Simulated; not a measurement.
Here is the system:

CrO2:
```cif
data_Cr2O4
_chemical_formula_sum 'Cr2 O4'
_space_group_name_H-M_alt 'P 1'
_space_group_IT_number 1
_cell_length_a 4.39205
_cell_length_b 4.39205
_cell_length_c 2.88828
_cell_angle_alpha 90.000
_cell_angle_beta 90.000
_cell_angle_gamma 90.000
loop_
_space_group_symop_operation_xyz
  'x, y, z'
loop_
_atom_site_label
_atom_site_type_symbol
_atom_site_fract_x
_atom_site_fract_y
_atom_site_fract_z
_atom_site_occupancy
Cr1 Cr 0.00000 0.00000 0.00000 1
Cr2 Cr 0.50000 0.50000 0.50000 1
O1 O 0.30337 0.30337 0.00000 1
O2 O 0.19663 0.80337 0.50000 1
O3 O 0.69663 0.69663 0.00000 1
O4 O 0.80337 0.19663 0.50000 1
```
The run is spin-polarised.

This is the PBEsol-relaxed structure.

Q: All from the unnamed program at the PBEsol level (PAW), unless another level is named. Predict the magnetic order.

A: ferromagnetic.

Space group P4_2/mnm (rutile). The cell was relaxed with PBEsol under the symmetry of its start. Spin order of the final state: ferromagnetic, chosen from 5 collinear starts compared on coarse meshes (ties went to the first, and starts can fall back to one state), not a proven ground state. Textbook magnetic order: ferromagnetic. No Hubbard U is applied.

Potentials: the later of the program's two PAW sets.
